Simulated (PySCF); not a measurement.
**HFGe (SMILES [F][GeH]): properties at several levels of theory**

**Molecular properties.** Dipole moment: 1.96 D (B3LYP/def2-TZVPD, PySCF) [1]. Dipole moment: 1.78 D (r2SCAN/def2-TZVPD, PySCF) [1]. Highest occupied level: -7.13 eV (B3LYP/def2-TZVPD, PySCF) [1]. Highest occupied level: -6.41 eV (r2SCAN/def2-TZVPD, PySCF) [1]. Mean static polarisability: 34.0 bohr³ (B3LYP/def2-TZVPD, PySCF) [1]. Mean static polarisability: 34.1 bohr³ (r2SCAN/def2-TZVPD, PySCF) [1]. Orbital gap: 3.98 eV (B3LYP/def2-TZVPD, PySCF) [1]. Orbital gap: 2.81 eV (r2SCAN/def2-TZVPD, PySCF) [1].

[1] gas phase, geometry ωB97X-D3(BJ)/def2-TZVP.

Read each number with its level of theory.
